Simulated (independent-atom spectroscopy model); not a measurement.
# Pr₃PtI₃: microprobe k-ratios

Material: Pr₃PtI₃, density 6.58 g/cm³ (from a DFT-relaxed cell). Simulated microprobe data: single-scattering Monte Carlo (8000 tracks, Dirac elastic cross sections, Joy-Luo stopping), k-ratios against notional pure-element standards, absorption on the way out, no fluorescence or Coster-Kronig feeding. H to Be give no line.

Input settings:

```yaml
task: "epma"
elements: ["Pr", "Pt", "I"]
counts: [3, 1, 3]
density: 6.58   # g/cm^3
beam_energy: 10.0   # keV
take_off_angle: 40   # deg
```

Beam 10 keV at normal incidence, take-off angle 40°.

```tsv
line	mass share (%)	k-ratio	k / mass fraction	escaping fraction	mean depth (nm)
Pr Lα	42.3	0.421	0.99	0.95	95
Pt Mα	19.5	0.162	0.83	0.77	140
I Lα	38.1	0.385	1.01	0.94	110
```

Run: 0.48 s of CPU time on 1 thread of Intel(R) Xeon(R) Processor @ 2.60GHz (shared host), peak memory 0.87 GiB. The time includes the standards where they had not yet been cached.
